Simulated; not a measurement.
YB$_{2}$:
```cif
data_B2Y
_chemical_formula_sum 'Y1 B2'
_space_group_name_H-M_alt 'P6/mmm'
_space_group_IT_number 191
_space_group_name_Hall '-P 6 2'
_cell_length_a 3.29667
_cell_length_b 3.29667
_cell_length_c 3.85564
_cell_angle_alpha 90.000
_cell_angle_beta 90.000
_cell_angle_gamma 120.000
loop_
_atom_site_label
_atom_site_type_symbol
_atom_site_symmetry_multiplicity
_atom_site_Wyckoff_symbol
_atom_site_fract_x
_atom_site_fract_y
_atom_site_fract_z
_atom_site_occupancy
Y1 Y 1 a 0.00000 0.00000 0.00000 1
B1 B 2 d 0.33333 0.66667 0.50000 1
```

Relaxed at zero pressure with PBE (plane waves, PAW).

Problem. The volume is raised by 6 % and shape and atoms relax at that volume. What pressure results, and how do the axes share the change?

Solution. -8.6 GPa; a 1.9 %, b 1.9 %, c 2.0 %; the energy rises by 20 meV/atom.

Problem. Give the new structure.

Solution. 
Space group P6/mmm (No. 191); a = 3.3605 Å, b = 3.3605 Å, c = 3.9332 Å, α = 90.00°, β = 90.00°, γ = 120.00°

```tsv
atom	site	symmetry	x	y	z
Y	1a	6/mmm	0.0000	0.0000	0.0000
B	2d	-6m2	0.3333	0.6667	0.5000
```

The phase is kept; no other phase was compared at this pressure.

The workflow started from an entry of the Crystallography Open Database (COD). Whether it is the stable phase at ambient conditions was not checked. Symmetry was held in the PBE relaxation; whether a distortion lowers the energy is not shown. No spin polarisation was allowed.

Potentials: the later of the program's two PAW sets.
